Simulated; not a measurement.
TaAs2:
```yaml
crystal:
  lattice:
    - [4.71732, 1.70976, 0.00000]
    - [-4.71732, 1.70976, 0.00000]
    - [-3.88369, 0.00000, 6.80848]
  atoms:
    - { symbol: Ta, position: [0.84303, 0.15697, 0.80455] }
    - { symbol: Ta, position: [0.15697, 0.84303, 0.19545] }
    - { symbol: As, position: [0.14043, 0.85957, 0.52757] }
    - { symbol: As, position: [0.85957, 0.14043, 0.47243] }
    - { symbol: As, position: [0.59447, 0.40553, 0.89258] }
    - { symbol: As, position: [0.40553, 0.59447, 0.10742] }
```

Relaxed with PBE. Special points in fractions of this cell's reciprocal vectors: Γ (0.000, 0.000, 0.000); C (0.294, 0.294, 0.000); C2 (-0.294, 0.706, 0.000); Y2 (-0.500, 0.500, 0.000); M2 (-0.500, 0.500, 0.500); D (-0.268, 0.732, 0.500); D2 (0.268, 0.268, 0.500); A (0.000, 0.000, 0.500); L2 (0.000, 0.500, 0.500); V2 (0.000, 0.500, 0.000).

**Question.** List the band energies nearest the Fermi level at these points for DFT-PBE with PAW potentials.

**Answer.** In eV from the Fermi level; about four levels below and three above (degenerate sets whole), none deeper than 8.9 eV; points with the same levels are listed once.

```json
[
 {"k": "Γ", "below": "-1.86 -1.15 -0.93 -0.47", "above": "0.96 1.27 1.81"},
 {"k": "C", "below": "-2.32 -1.75 -1.60 -1.24", "above": "0.85 0.96 1.83"},
 {"k": "Y2", "below": "-1.07 -0.89 -0.23 -0.09", "above": "0.64 0.94 1.60"},
 {"k": "M2", "below": "-1.78 -1.14 -0.85 -0.72", "above": "0.11 0.62 1.04"},
 {"k": "D", "below": "-2.54 -2.23 -1.82 -0.93", "above": "1.25 1.45 1.66"},
 {"k": "A", "below": "-1.84 -1.47 -0.87 -0.31", "above": "0.09 2.14 2.20"},
 {"k": "L2", "below": "-2.21 -1.86 -1.71 -0.80", "above": "0.55 1.34 1.85"},
 {"k": "V2", "below": "-2.28 -1.96 -1.52 -1.14", "above": "1.50 1.88 2.38"}
]
```

Space group C2/m. The workflow started from a Materials Project entry (that database holds measured and hypothetical structures alike); the Crystallography Open Database copy checked does not list it. Whether it is the stable phase at ambient conditions was not checked. Symmetry was held in the PBE relaxation; whether a distortion lowers the energy is not shown. The run is not spin-polarised. Spin–orbit coupling is left out wherever it is not named.

Potentials: the later of the program's two PAW sets.
